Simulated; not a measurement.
Here is the system:

LaGa$_{2}$:
```cif
data_Ga2La
_chemical_formula_sum 'La1 Ga2'
_space_group_name_H-M_alt 'P6/mmm'
_space_group_IT_number 191
_space_group_name_Hall '-P 6 2'
_cell_length_a 4.33232
_cell_length_b 4.33232
_cell_length_c 4.45946
_cell_angle_alpha 90.000
_cell_angle_beta 90.000
_cell_angle_gamma 120.000
loop_
_atom_site_label
_atom_site_type_symbol
_atom_site_symmetry_multiplicity
_atom_site_Wyckoff_symbol
_atom_site_fract_x
_atom_site_fract_y
_atom_site_fract_z
_atom_site_occupancy
La1 La 1 a 0.00000 0.00000 0.00000 1
Ga1 Ga 2 d 0.33333 0.66667 0.50000 1
```

This is the PBE-relaxed structure.

Problem. All from plane-wave PAW PBE, unless another level is named. Give the density of states at the Fermi level.

Solution. 0.54 states/eV per atom (mean over ±0.08 eV).

Problem. Next, the formation energy from the elements (no fitted shifts)?

Solution. -0.70 eV/atom.

Problem. Give the gap with spin–orbit coupling.

Solution. none (metallic).

The workflow started from a Materials Project entry (that database holds measured and hypothetical structures alike); the Crystallography Open Database files this formula in space group No. 191, but the cells were not matched. Its standing as an ambient phase is unchecked. The PBE relaxation kept the symmetry of its start; of distortions, only those at the zone centre were tested. The references are the lowest solids computed at this level, not always the standard phases. Spin–orbit coupling is left out wherever it is not named.

Potentials: the later of the program's two PAW sets.
